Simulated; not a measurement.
Here is the system:

As2Ru:
```
CELL_PARAMETERS angstrom
      5.48300     0.00000     0.00000
      0.00000     6.23882     0.00000
      0.00000     0.00000     3.01014
ATOMIC_POSITIONS crystal
  As 0.32901 0.86538 0.50000
  As 0.67099 0.13462 0.50000
  As 0.82901 0.63462 0.00000
  As 0.17099 0.36538 0.00000
  Ru 0.50000 0.50000 0.50000
  Ru 0.00000 0.00000 0.00000
```

This is the PBE-relaxed structure. Tensor components refer to the Cartesian frame of this cell.

Task: All from PBE in a plane-wave PAW code, unless another level is named. Estimate the smallest direct gap on the standard path.

Result: 1.06 eV.

Task: Next, the band gap?

Result: 0.45 eV (indirect).

Task: Next, the formation energy from the elements (no fitted shifts)?

Result: -0.38 eV/atom.

Task: What about the valence-band maximum?

Result: on the S–R line, 32 % of the way from S (k = -0.500, -0.500, 0.159).

Task: Predict the conduction-band minimum.

Result: on the Γ–Z line, 50 % of the way from Γ (k = 0.000, 0.000, 0.250) (2 equivalent valleys).

Space group Pnnm. The first step of the workflow began from a Materials Project structure, measured or hypothetical; the Crystallography Open Database files this formula in space group No. 58, but the cells were not matched. Its standing as an ambient phase is unchecked. The cell was relaxed with PBE under the symmetry of its start; whether a distortion lowers the energy is not shown. The run is not spin-polarised. The references are the lowest solids computed at this level, not always the standard phases. Scalar-relativistic: spin–orbit coupling is off unless named, which matters more the heavier the elements.

Potentials: the earlier of the program's two PAW sets.
